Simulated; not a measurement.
A distorted cell of BaGaSnH (space group P3m1):

```
CELL_PARAMETERS angstrom
      4.54414     0.00000     0.00000
     -2.27207     3.93534     0.00000
      0.00000     0.00000     5.32118
ATOMIC_POSITIONS crystal
  Ba 0.36898 0.66667 0.99641
  Ga 0.00000 0.00000 0.41499
  Sn 0.66667 0.33333 0.53942
  H  0.00000 0.00000 0.09288
```

Level of theory: r2SCAN+rVV10 (plane waves to 500 eV, PAW, scalar-relativistic). k mesh 7×7×5 (Γ-centred), Fermi-Dirac smearing 0.05 eV. The energy includes the smearing's −TS. Stress and pressure are positive under compression. BaGaSnH was relaxed with its symmetry unable to fall.

### Question
What forces act on the atoms (eV/Å, Cartesian)?

### Answer
| atom | Fx | Fy | Fz |
|---|---|---|---|
| Ba1 | -0.542 | -0.041 | -0.024 |
| Ga2 | 0.164 | 0.024 | 0.008 |
| Sn3 | 0.180 | -0.024 | -0.014 |
| H4 | 0.199 | 0.041 | 0.030 |

### Question
In it atom 1 sits (0.162, 0.000, 0.000) Å away from its relaxed site. What is its energy relative to the relaxed cell?

### Answer
43.5 meV/cell.

(For displaced atoms, the force is minus the slope of the energy, and its curvature is a force constant, which sets phonon frequencies.)
